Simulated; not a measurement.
A plane-wave DFT run (scalar-relativistic PAW potentials unless the input names others): input and command.

```yaml
crystal:
  lattice:
    - [5.1022381156, 0.0, 0.0]
    - [0.0, 5.1022381156, 0.0]
    - [0.0, 0.0, 6.2257993057]
  atoms:
    - { symbol: Zn, position: [0.0, 0.5, 0.8189631136] }
    - { symbol: Zn, position: [0.5, 0.0, 0.1810368864] }
    - { symbol: Br, position: [0.0, 0.0, 0.0] }
    - { symbol: Br, position: [0.5, 0.5, 0.0] }
    - { symbol: Br, position: [0.0, 0.5, 0.4525889587] }
    - { symbol: Br, position: [0.5, 0.0, 0.5474110413] }
basis:
  ecutwfc: 420
kpoints:
  mp_grid: { grid: [8, 8, 6] }
hamiltonian:
  xc: pbe
scf:
  occupations: { method: fermi_dirac, width: 0.3 }
  n_extra_bands: 0
  max_iter: 60
output:
  forces: true
  eigenvalues: true
  stress: true
```

```bash
dft run input.yaml --threads 1 --pin off --max-ram 2560MiB --backend cpu --events-out ev --progress --plain --runs-dir out
```

**Question.** Will this input run?

**Answer.** The program refuses it, because of too few bands (scf.n_extra_bands: not typed → 0). Also changed, but not at fault: scf.occupations: {"method": "gaussian", "width": 0.1} → {"method": "fermi_dirac", "width": 0.3}. With the sound run's settings it is accepted.

Abridged log:
```
Error: inconsistent input (scf.n_extra_bands, scf.occupations.method): n_bands = 26 leaves no empty band above the 26 bands per channel that the deck's 52 electrons occupy, and the occupations search for the Fermi level (a smearing at a finite width, or tetrahedra): a level found among occupied bands alone can fill a metal as an insulator; raise scf.n_extra_bands until at least 27 bands are solved (omitted, it auto-derives to 36) (see scf.n_extra_bands in the input reference)
```